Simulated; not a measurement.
## Convex hull of Cs–La

Computed with an electronic-structure code, DFT PBE, scalar-relativistic, plane waves, PAW. Settings: cutoff 420 eV, Γ-centred meshes spaced at most about 0.3 Å⁻¹, and about 0.25 Å⁻¹ or finer for metals (2π included), Gaussian smearing. No spin polarisation.

Energies over the elements count from the elements' standard structures at the same level, with no fitted energy shifts.

Temperature and zero-point effects are left out.

Database cells and invented structures were relaxed alike (other known phases may be missing); the table has the lowest at each composition. The lowest database cell of Cs (-0.003) lies slightly below the reference, and the hull starts from that value.

| phase | lowest structure | reached from | V (Å³/atom) | ΔE_f (eV/atom) | above hull (eV/atom) | gap on mesh (eV) |
| --- | --- | --- | --- | --- | --- | --- |
| Cs3La | P6_3/mcm (No. 193) | TiCl3 type (P6_3/mcm) | 104.3 | 0.396 | 0.398 | 0.00 |
| Cs3La2 | Pm-3m (No. 221) | random cell | 65.7 | 1.195 | 1.196 | 0.00 |
| CsLa3 | P6_3/mcm (No. 193) | RuBr3 type (P6_3/mcm) | 41.1 | 0.579 | 0.580 | 0.00 |
| CsLa5 | P6/mmm (No. 191) | SmCo5 type (P6/mmm) | 45.3 | 0.452 | 0.452 | 0.00 |

No compound lies below the elements; the nearest is Cs3La at 0.396 eV/atom.

Cs3La in this cell would release 0.40 eV/atom by parting into 75.0 % Cs + 25.0 % La (shares of atoms). CsLa5 in this cell would release 0.45 eV/atom by parting into 16.7 % Cs + 83.3 % La (shares of atoms). CsLa3 in this cell would release 0.58 eV/atom by parting into 25.0 % Cs + 75.0 % La (shares of atoms). Some candidate types were left out of the draw beforehand, so a known form may be missing.
